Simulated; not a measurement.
Single point with r2SCAN, no spin polarisation. Cutoff 500 eV, PAW datasets, 7×7×7 Γ-centred k mesh, fermi-dirac filling (width 0.0411 eV).

Computed maps in the lattice plane spanned by b (left to right, 4.91 Å, 15 points from zero) and c (bottom to top, 4.91 Å, 15 points from zero), 90° apart, at height 0.000 along a. The fields are smooth PAW ones with compensation charges, not the true ones near nuclei.

Valence density. Digits on a logarithmic scale: 0 up to 0.03 e/Å³, each further digit a factor of 1.6, 9 from 1.3 e/Å³ up:
```
999743222234799
998643333334689
876444444444467
544445566554444
333456899865433
223458999985432
223469999996432
223469999996432
223458999985432
333456899865433
544445566554444
876444444444467
998643333334689
999743222234799
999853222235899
```

ELF. Ten even steps from '0' (0.00) to '9' (0.83):
```
159920122102995
999611233211699
996213444431269
321135444453112
001354444445310
112444311344421
123444100144432
123444100144432
112444311344421
001354444445310
321135444453112
996213444431269
999611233211699
159920122102995
019930111103991
```

Problem. The cell is LaPb3. Which atoms lie within 0.2 Å of this plane, and where (fractions of b and c)?

Solution. La at (0.00, 0.00), Pb at (0.50, 0.50). The whole cell:
```
La Pb
1.0
     4.90518    0.00000    0.00000
     0.00000    4.90518    0.00000
     0.00000    0.00000    4.90518
La Pb
1 3
Direct
  0.00000 0.00000 0.00000
  0.00000 0.50000 0.50000
  0.50000 0.00000 0.50000
  0.50000 0.50000 0.00000
```

Origin: a known structure type with other elements, at an estimated volume, so it need not be a known compound. Caveats: f levels without a U or exact exchange are poorly placed.

Time and hardware: the run behind this (4 atoms in its input) took 20 s (wall time) on one thread (processor not recorded). The program was a development build.
